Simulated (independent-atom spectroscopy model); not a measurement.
Calculated for a thin film: kinematic factor at the mean atomic weight, Rutherford cross section in the laboratory frame with L'Ecuyer screening, area = atoms × cross section. Energy loss, isotope splitting and nuclear resonances are left out, resolution is ideal, and atoms about as light as the ion give no peak. Conditions: 1 MeV ⁴He ions, scattering angle 170°.

Q: Which composition gives this spectrum?

| energy (keV) | relative intensity |
| --- | --- |
| 362 | 20.8 |
| 736 | 78.3 |
| 863 | 100.0 |

In this model the signal per atom, relative to the largest, is 0.0260 for the peak at 362, 0.261 for the peak at 736, 1.00 for the peak at 863.

A. CrAgO₄
B. Cr₂Ag₂O₇
C. Cr₃AgO₈
D. CrAg₂O₄

A: C. Assignments: 362 O, 736 Cr, 863 Ag. Intensity over signal per atom gives O 20.8/0.0260 ≈ 800, Cr 78.3/0.261 ≈ 300, Ag 100.0/1.00 ≈ 100, in the ratio 8 : 3 : 1.
